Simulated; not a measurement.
**PaAs2 (fluorite structure)**

Level of theory: DFT, PBEsol, scalar-relativistic, collinear spin; plane waves to 420 eV with PAW datasets, 8×8×8 k-mesh, Gaussian smearing of 0.05 eV. The datasets are the program's generated set soft_2.

```
CELL_PARAMETERS angstrom
0.00000 3.47178 3.47178
3.47178 0.00000 3.47178
3.47178 3.47178 0.00000
ATOMIC_POSITIONS crystal
Pa 0.00000 0.00000 0.00000
As 0.25000 0.25000 0.25000
As 0.75000 0.75000 0.75000
```

This is a trial structure; measured cells of the compound in the Crystallography Open Database are in space group P4/nmm.

Magnetic state: non-magnetic, site spin moments none.

At this volume the pressure is -9.7 GPa, so the search was stopped short, and this level's equilibrium lies at a smaller volume.

The cell has space group Fm-3m (read at 0.01 Å). In it the stress is -9.75, -9.75, -9.75, 0.00, 0.00, 0.00 GPa and the largest force component 0.000 eV/Å. Each change below starts from this cell, without further relaxation. Stress is in GPa, positive in compression, in the order xx, yy, zz, yz, xz, xy; energies are counted from the cell above and are free energies with the smearing's entropy, which match forces and stress in a metal.

Problem. One atom was moved along a Cartesian axis, and these forces appeared. Which atom, and about how far?
```
atom  Fx (eV/Å)     Fy      Fz
 Pa1      0.000  0.000  -0.469
 As2      0.000  0.000   0.235
 As3      0.000  0.000   0.235
```

Solution. Atom 1 (Pa) is moved by 0.20 Å along z; the energy changes by 40.4 meV per cell.

Problem. What stress follows from an engineering strain of -1 % in xy, atoms carried along?

Solution. -9.74, -9.74, -9.74, 0.00, 0.00, 0.08 GPa; the energy changes by 0.1 meV per cell. So small a shear stiffness is near an instability, and in a metal within what the mesh can shift.
The change of the stress over the strain gives a clamped-atom stiffness of about 7.7 GPa for this component.

For elements this heavy, spin–orbit coupling would shift levels and gaps; it isn't included here. The starting moments died out; a magnetic state reached from other starts isn't excluded.

Time and hardware: 3 timed runs behind this (inputs of 3 atoms) needed 7.8 to 18 s of wall time each, on 4 threads (processor not recorded). The program was a development build.
